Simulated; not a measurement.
Input file for the program:

Input:
```yaml
crystal:
  lattice:
    - [1.4607529718, 0.8433661215, 5.5408089158]
    - [-1.4607529718, 0.8433661215, 5.5408089158]
    - [0.0, -1.686732243, 5.5408089158]
  atoms:
    - { symbol: Cd, position: [0.0, 0.0, 0.0] }
    - { symbol: Si, position: [0.5, 0.5, 0.5] }
    - { symbol: N, position: [0.7744418066, 0.7744418066, 0.7744418066] }
    - { symbol: N, position: [0.2255581934, 0.2255581934, 0.2255581934] }
kpoints:
  mp_grid: { grid: [11, 11, 11] }
basis: { xc_grid: 2 }
hamiltonian:
  xc: pbe
  pseudopotentials: { kind: paw }
scf:
  occupations: { method: gaussian, width: 0.01 }
relax:
  f_tol: 0.01
  max_steps: 60
  cell: { stress_tol: 0.03 }
output: { eigenvalues: true }
```

Output (shortened):

```
basis.fft_grid_basis auto: the FFT boxes are laid along the combinations [[1, 0, -1], [0, 1, -1], [0, 0, 1]] of the cell's own vectors, 2.922, 2.922 and 5.792 …
Pseudopotential: Cd, paw, valence charge 20
Pseudopotential: Si, paw, valence charge 4
Pseudopotential: N, paw, valence charge 5
Functional definition: PBE
Crystal: 4 atoms, lattice volume = 40.956 Å³
Basis set: ecut = 420 eV, 793 PW (Γ), FFT grids on a1−a3, a2−a3, a3, exchange–correlation on 40×40×80 points (8 copies of the dense FFT grid, shifted against one another)
Bands: 21, of which v1, the nominal top of the filled ones, is band 17 counted from 1 (16 counted from 0)
Symmetry: 12 space group operations
Space group: R-3m (ITA 166), of the structure as read, at distance tolerance 3.4e-5 Å
k-points: 146 of 1331
SCF iter   1: F=—  HF=-9658.553552 eV  |F-HF|=—  |Δ(HF+E_count)|=         —  Δρ=2.72e-3  dr2=1.55e-3  ethr=1.77e-3  ⟨swp⟩=6.1  Hψ=14010  notcnv=0
preconditioner: auto → none
SCF iter   2: F=—  HF=-9658.554414 eV  |F-HF|=—  |Δ(HF+E_count)|=   8.62e-4  Δρ=1.11e-3  dr2=2.99e-4  ethr=4.55e-6  ⟨swp⟩=2.0  Hψ=6662  notcnv=0
SCF iter   3: F=—  HF=-9658.554512 eV  |F-HF|=—  |Δ(HF+E_count)|=   9.80e-5  Δρ=4.83e-4  dr2=4.86e-5  ethr=8.80e-7  ⟨swp⟩=2.0  Hψ=4437  notcnv=0
SCF iter   4: F=—  HF=-9658.554599 eV  |F-HF|=—  |Δ(HF+E_count)|=   8.71e-5  Δρ=7.92e-5  dr2=1.22e-6  ethr=1.43e-7  ⟨swp⟩=2.2  Hψ=4058  notcnv=0
SCF iter   5: F=—  HF=-9658.554600 eV  |F-HF|=—  |Δ(HF+E_count)|=   1.09e-6  Δρ=2.57e-5  dr2=1.84e-7  ethr=3.58e-9  ⟨swp⟩=2.0  Hψ=4906  notcnv=0
SCF iter   6: F=-9658.554600 eV  HF=-9658.554600 eV  |F-HF|=7.04e-10  |Δ(HF+E_count)|=   4.74e-8  Δρ=3.84e-6  dr2=3.57e-9  ethr=2.94e-10  ⟨swp⟩=4.1  Hψ=10345  notcnv=0
SCF 1 converged in 6 iterations: F = -9658.554600 eV  dr2 = 3.57e-9
relax step   1: F+E_penalty+E_count = -9658.55460029 eV  Δ(F+E_penalty+E_count) = +0.000e0 eV  max|allowed force component| = 1.210e-3 eV/Å  Δτ_max = 0.0000 Å  P = +0.023 GPa  Ω = 40.956 Å³  (6 SCF iters, dr2 threshold 1.00e-7 eV, accepted)
Crystal: 4 atoms, lattice volume = 40.960 Å³
iter 1 solved again at ethr=1.11e-9 eV; its pass at ethr=3.10e-3 eV (dr2=3.78e-7 eV) is discarded
SCF iter   1: F=—  HF=-9658.554528 eV  |F-HF|=—  |Δ(HF+E_count)|=         —  Δρ=3.49e-5  dr2=4.12e-7  ethr=1.11e-9  ⟨swp⟩=2.0  Hψ=16132  notcnv=0
preconditioner: auto → none
SCF iter   2: F=—  HF=-9658.554588 eV  |F-HF|=—  |Δ(HF+E_count)|=   5.94e-5  Δρ=9.96e-6  dr2=2.27e-8  ethr=1.11e-9  ⟨swp⟩=2.0  Hψ=4623  notcnv=0
iter 3 did not close the SCF: its close was put off for the readings that it lacked (scf_convergence_deferred on its scf_iter line)
SCF iter   3: F=-9658.554588 eV  HF=-9658.554588 eV  |F-HF|=1.22e-9  |Δ(HF+E_count)|=  8.29e-10  Δρ=3.76e-6  dr2=3.82e-9  ethr=6.68e-11  ⟨swp⟩=2.0  Hψ=4028  notcnv=0
iter 4 did not close the SCF: its close was put off for the readings that it lacked (scf_convergence_deferred on its scf_iter line)
SCF iter   4: F=-9658.554588 eV  HF=-9658.554588 eV  |F-HF|=1.09e-11  |Δ(HF+E_count)|=  3.27e-11  Δρ=1.11e-6  dr2=2.94e-10  ethr=1.12e-11  ⟨swp⟩=2.0  Hψ=3815  notcnv=0
iter 5 did not close the SCF: its close was put off for the readings that it lacked (scf_convergence_deferred on its scf_iter line)
SCF iter   5: F=-9658.554588 eV  HF=-9658.554588 eV  |F-HF|=1.82e-12  |Δ(HF+E_count)|=  7.64e-11  Δρ=1.99e-7  dr2=9.51e-12  ethr=1.00e-12  ⟨swp⟩=2.0  Hψ=3960  notcnv=0
SCF iter   6: F=-9658.554588 eV  HF=-9658.554588 eV  |F-HF|=0.00e0  |Δ(HF+E_count)|=    0.00e0  Δρ=6.73e-8  dr2=7.78e-13  ethr=1.00e-12  ⟨swp⟩=1.3  Hψ=6924  notcnv=0
SCF 2 converged in 6 iterations: F = -9658.554588 eV  dr2 = 7.78e-13
relax step   2: F+E_penalty+E_count = -9658.55458784 eV  Δ(F+E_penalty+E_count) = +1.245e-5 eV  max|allowed force component| = 5.279e-4 eV/Å  Δτ_max = 0.0000 Å  P = +0.001 GPa  Ω = 40.960 Å³  energy of the carried Pulay correction = -1.281e-5 eV  (6 SCF …
Crystal: 4 atoms, lattice volume = 40.960 Å³
iter 1 solved again at ethr=1.00e-7 eV; its pass at ethr=3.10e-3 eV (dr2=3.41e-5 eV) is discarded
SCF iter   1: F=—  HF=-9658.554534 eV  |F-HF|=—  |Δ(HF+E_count)|=         —  Δρ=1.86e-6  dr2=3.92e-10  ethr=1.00e-7  ⟨swp⟩=3.0  Hψ=22574  notcnv=0
preconditioner: auto → none
SCF iter   2: F=—  HF=-9658.554605 eV  |F-HF|=—  |Δ(HF+E_count)|=   7.10e-5  Δρ=9.00e-7  dr2=2.95e-10  ethr=1.15e-12  ⟨swp⟩=3.0  Hψ=7441  notcnv=0
SCF iter   3: F=—  HF=-9658.554605 eV  |F-HF|=—  |Δ(HF+E_count)|=  1.46e-11  Δρ=5.92e-7  dr2=4.73e-11  ethr=1.00e-12  ⟨swp⟩=2.0  Hψ=3444  notcnv=0
iter 4 did not close the SCF: its close was put off for the readings that it lacked (scf_convergence_deferred on its scf_iter line)
SCF iter   4: F=-9658.554605 eV  HF=-9658.554605 eV  |F-HF|=0.00e0  |Δ(HF+E_count)|=  6.00e-11  Δρ=1.53e-7  dr2=4.85e-12  ethr=1.00e-12  ⟨swp⟩=1.0  Hψ=3066  notcnv=0
iter 5 did not close the SCF: its close was put off for the readings that it lacked (scf_convergence_deferred on its scf_iter line)
SCF iter   5: F=-9658.554605 eV  HF=-9658.554605 eV  |F-HF|=0.00e0  |Δ(HF+E_count)|=  3.64e-12  Δρ=2.92e-8  dr2=3.08e-13  ethr=1.00e-12  ⟨swp⟩=1.0  Hψ=3066  notcnv=0
iter 6 did not close the SCF: its close was put off for the readings that it lacked (scf_convergence_deferred on its scf_iter line)
SCF iter   6: F=-9658.554605 eV  HF=-9658.554605 eV  |F-HF|=1.82e-12  |Δ(HF+E_count)|=  1.82e-12  Δρ=1.46e-8  dr2=4.88e-14  ethr=1.00e-12  ⟨swp⟩=1.0  Hψ=3066  notcnv=0
iter 7 did not close the SCF: its close was put off for the readings that it lacked (scf_convergence_deferred on its scf_iter line)
SCF iter   7: F=-9658.554605 eV  HF=-9658.554605 eV  |F-HF|=5.46e-12  |Δ(HF+E_count)|=  1.82e-12  Δρ=8.32e-9  dr2=2.06e-14  ethr=1.00e-12  ⟨swp⟩=1.0  Hψ=3066  notcnv=0
SCF iter   8: F=-9658.554605 eV  HF=-9658.554605 eV  |F-HF|=0.00e0  |Δ(HF+E_count)|=    0.00e0  Δρ=3.17e-9  dr2=2.20e-15  ethr=1.00e-12  ⟨swp⟩=2.0  Hψ=8609  notcnv=0
SCF 3 converged in 8 iterations: F = -9658.554605 eV  dr2 = 2.20e-15
relax step   3: F+E_penalty+E_count = -9658.55460497 eV  Δ(F+E_penalty+E_count) = -1.713e-5 eV  max|allowed force component| = 5.272e-4 eV/Å  Δτ_max = 0.0000 Å  P = +0.001 GPa  Ω = 40.960 Å³  stress off target by 1.92e-2 GPa  SCF on the basis re-selected at …
basis re-selected at this cell: Δ(F+E_penalty+E_count) = -1.713e-5 eV, ΔP = +0.000 GPa vs the last step
the relaxation is at rest under the 12 symmetry operations that the run kept from its start: a minimum is not shown …
SCF converged after 8 iterations
Stability not checked: this state was not tested for a lower state beside it, because too few of the mixer's solves of this state at the end of the SCF gave a …
Free energy (F): -9658.554605 eV
Harris-Foulkes:  -9658.554605 eV  (|F-HF|=0.00e0)
Internal energy: -9658.554605 eV  (E = F + TS)
E sigma→0 (E₀):  -9658.554605 eV
Fermi energy:    14.815226 eV
--- Per-component energies (eV) ---
  E_band       = -284.168558
  E_kinetic    = 814.884913
  E_local      = -3603.520240  (includes V_loc(G=0)·N_el)
  E_nonlocal   = 148.109678
  E_hartree    = 1681.725561
  E_xc         = -354.933042
  E_vxc        = -425.371893  (∫ρ·V_xc dr)
  E_paw        = -4851.001084  (= ΣΔE_a)
  E_vpaw       = -581.722347  (= ΣTr[D̂ρ^β])
  E_aug_tail   = 0.000208  (compensation charges beyond the density's cutoff)
  E_ewald      = -3493.820600
  E_smearing   =  0.000000  (= −TS)
  E_closure    = 0.000000  (closes the sum)
  Σ components = -9658.554605   (vs F -9658.554605, Δ=0.00e0)
  [band-id]    e_kinetic+e_local+e_nonlocal+2·e_hartree+e_vxc+e_vpaw+e_augmentation_tail = -284.168558   (vs E_band -284.168558, Δ=-3.42e-7)
--- Forces (eV/Å), atoms counted from 1 ---
  atom   1  Cd     0.00000000     0.00000000     0.00000000
  atom   2  Si     0.00000000     0.00000000     0.00000000
  atom   3  N      0.00000000     0.00000000     0.00052717
  atom   4  N      0.00000000     0.00000000    -0.00052717
  max |Σ_I F_I| component: 0.0 eV/Å
--- Stress (GPa, compression-positive) ---
        0.011293       0.000000       0.000000
        0.000000       0.011293       0.000000
        0.000000       0.000000      -0.019202
  P = ⅓ Tr σ = 0.0011 GPa (0.011 kbar)
--- Band table (eV; the first three rows and the last of 146) ---
  k-point 0: bands = ["-87.9313", "-49.0311", "-49.0311", "-48.9229", "-3.5902", "0.1322", "4.7987", "5.6133", "5.6133", "6.4691", "6.4691", "6.7296", "12.9931", "13.0726", "13.0726", "13.6233", "13.6233", "15.3129", "19.7795", "21.0315", "23.5616"]
  k-point 1: bands = ["-87.9308", "-49.0366", "-49.0325", "-48.9223", "-3.4416", "0.1969", "4.9378", "5.5741", "5.6999", "6.4139", "6.4443", "6.8428", "11.8653", "12.7484", "12.8226", "13.6138", "13.7350", "15.7990", "20.2526", "20.9998", "23.8421"]
  k-point 2: bands = ["-87.9296", "-49.0513", "-49.0363", "-48.9206", "-3.0053", "0.3769", "5.1329", "5.6172", "5.9395", "6.2421", "6.3781", "7.2476", "10.1646", "11.6169", "12.1982", "13.7323", "13.7740", "16.3623", "20.5617", "21.3886", "24.4729"]
  k-point 145: bands = ["-87.9308", "-49.0366", "-49.0325", "-48.9223", "-3.2951", "-0.2744", "5.1550", "5.5582", "5.7011", "6.3114", "6.4529", "8.9643", "9.4664", "12.3126", "12.5790", "13.3355", "13.8964", "17.8190", "19.7617", "20.9407", "23.1630"]
--- Relaxed structure (2 steps of the walk, 2 accepted, 1 SCFs on fresh bases) ---
  F+E_penalty+E_count = -9658.55460497 eV   max|allowed force component| = 5.272e-4 eV/Å   (the final SCF, on the basis selected at the relaxed cell)
  cell:  # Å, volume = 40.9603 Å³
    - [1.4607117848138584, 0.8433423421707399, 5.541709640728186]
    - [-1.4607117848138584, 0.8433423421707399, 5.541709640728186]
    - [0.0, -1.6866846843414804, 5.541709640728186]
  atoms:
    - { symbol: Cd, position: [0.0, 0.0, 0.0] }
    - { symbol: Si, position: [0.5, 0.5, 0.5000000000000001] }
    - { symbol: N, position: [0.7744429966529076, 0.7744429966529076, 0.7744429966529077] }
    - { symbol: N, position: [0.22555700334709233, 0.22555700334709233, 0.22555700334709233] }
```

Cost: very roughly 14 core-seconds on shared cores.

The start of the workflow was typed in or built on a structure type; neither database checked (COD, Materials Project) lists it. Whether it is the stable phase at ambient conditions was not checked. The PBE relaxation kept the symmetry of its start; its stability against distortions is not shown here. Scalar-relativistic: spin–orbit coupling is off unless named, which matters more the heavier the elements.

Potentials: the later of the program's two PAW sets.

The program is a plane-wave DFT code.
